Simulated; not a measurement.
NaBiC, a known structure type with other elements, at an estimated volume

```
Bi Na C
1.0
     1.75311    3.03647    0.00000
    -1.75311    3.03647    0.00000
     0.00000    0.00000   11.46623
Bi Na C
2 2 2
Cartesian
  0.0000 0.0000 0.0005
  0.0000 0.0000 5.7336
  -0.0002 2.0244 2.8276
  -0.0002 4.0485 8.5607
  0.0002 4.0485 1.1237
  0.0002 2.0244 6.8568
```

Single point with r2SCAN, no spin polarisation. Cutoff 500 eV, PAW datasets, 8×8×3 Γ-centred k mesh, fermi-dirac filling (width 0.1 eV).

- Forces: The largest is on Na3 (and as large on other atoms): 0.33 eV/Å, components (0.00, 0.00, -0.33). It makes 50° with the line to a nearest neighbour, C5 at 2.65 Å.
- Formation energy: 0.69 eV an atom against the elements' usual phases (free molecules for gases, crystals otherwise, with no correction for O₂ or N₂), so at this geometry it isn't bound against them. Relaxing would lower it.
- Band edges: Within 0.7 eV of the edges, the states project mainly on C p (67 %) and Bi p (20 %) below the gap and on C p (28 %), Bi p (27 %) and Na s (17 %) above it.
- Electronic structure: The gap is 0.62 eV, indirect (the least direct gap found is 0.76 eV). A semilocal functional usually gives too small a gap.
- Contacts: Bi–C at 2.31 Å: least valence density 0.59 e/Å³ and ELF 0.51 there. Na–C at 2.65 Å: least valence density 0.10 e/Å³ and ELF 0.03 there, a closed-shell (ionic or weak) contact. These are pseudo-fields; inside the PAW spheres they differ from the all-electron ones.

Origin: a known structure type with other elements, at an estimated volume, so it need not be a known compound. Caveats: no spin-orbit coupling, which can shift this gap by tenths of an eV.

Timing: the run behind this (6 atoms in its input) took 78 s of wall time on one thread (processor not recorded). The program was a development build.
